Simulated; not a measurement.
LiNbO3:
```xyz
10
Lattice="2.5687 1.4830 4.6288 -2.5687 1.4830 4.6288 0.0000 -2.9660 4.6288" Properties=species:S:1:pos:R:3 pbc="T T T"
Li     0.0000     0.0000     9.7515
Li     0.0000     0.0000     2.8082
Nb     0.0000     0.0000    13.6662
Nb     0.0000     0.0000     6.7229
O     -0.6532     1.4377     8.1622
O      1.5717    -0.1532     8.1622
O     -0.9185    -1.2845     8.1622
O      0.9970     1.3298     5.8478
O      0.6532    -1.5283     5.8478
O     -1.6501     0.1985     5.8478
```

Relaxed with r²SCAN. Special points in fractions of this cell's reciprocal vectors: Γ (0.000, 0.000, 0.000); T (0.500, 0.500, 0.500); H2 (0.765, 0.235, 0.500); H0 (0.500, -0.235, 0.235); L (0.500, 0.000, 0.000); S0 (0.368, -0.368, 0.000); S2 (0.632, 0.000, 0.368); F (0.500, 0.000, 0.500).

List the band energies nearest the valence-band maximum at these points for plane-wave PAW r²SCAN.

In eV from the valence-band maximum; about four levels below and three above (degenerate sets whole), none deeper than 8.9 eV; points with the same levels are listed once.

```json
[
 {"k": "Γ", "below": "-0.66 -0.52 -0.01 -0.01", "above": "4.07 4.07 4.52"},
 {"k": "T", "below": "-0.31 -0.31 -0.31 -0.31", "above": "5.09 5.09 5.29 5.29 5.29 5.29"},
 {"k": "H2", "below": "-0.58 -0.58 -0.25 -0.25", "above": "4.34 4.34 5.19 5.19"},
 {"k": "L", "below": "-0.29 -0.29 -0.20 -0.20", "above": "4.32 4.32 5.17 5.17"},
 {"k": "S0", "below": "-0.70 -0.49 -0.38 -0.10", "above": "4.01 4.50 5.12"},
 {"k": "F", "below": "-0.68 -0.67 -0.48 -0.20", "above": "4.14 4.57 5.04"}
]
```

Space group R3c. The cell was relaxed with r²SCAN under the symmetry of its start. The run is not spin-polarised. Scalar-relativistic: spin–orbit coupling is off unless named, which matters more the heavier the elements.

Potentials: the later of the program's two PAW sets.
